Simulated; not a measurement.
Problem. Each is relaxed and computed with plane-wave PAW PBE. Which is the only metal?
(A) SrCdSiS4, Ama2 (Pearson symbol oS28)
(B) SiO2, R3m (Si on 3a, O on 3a, O on 3a)
(C) CdF2, fluorite
(D) YSi2, fluorite

Solution. D, YSi2, fluorite. YSi2: metal; SiO2: gap 3.19 eV (indirect); SrCdSiS4: gap 2.70 eV (indirect); CdF2: gap 2.92 eV (indirect). Constructed cells (a structure type filled with these elements, in neither database checked): YSi2, fluorite; SiO2, R3m (Si on 3a, O on 3a, O on 3a). Not the usual ambient phase: SiO2, R3m (Si on 3a, O on 3a, O on 3a). Standing as an ambient phase not checked: SrCdSiS4, Ama2 (Pearson symbol oS28). Weakly bound layers, chains or molecules computed without a dispersion correction, so cells and soft constants are ill determined: SiO2, R3m (Si on 3a, O on 3a, O on 3a). All cells were relaxed under the symmetry of their starts (and spin orders); stability against distortions was not tested throughout. Rows with no word on spin ran without spin polarisation. Scalar-relativistic: spin–orbit coupling is off unless named, which matters more the heavier the elements.

Potentials: the later of the program's two PAW sets.
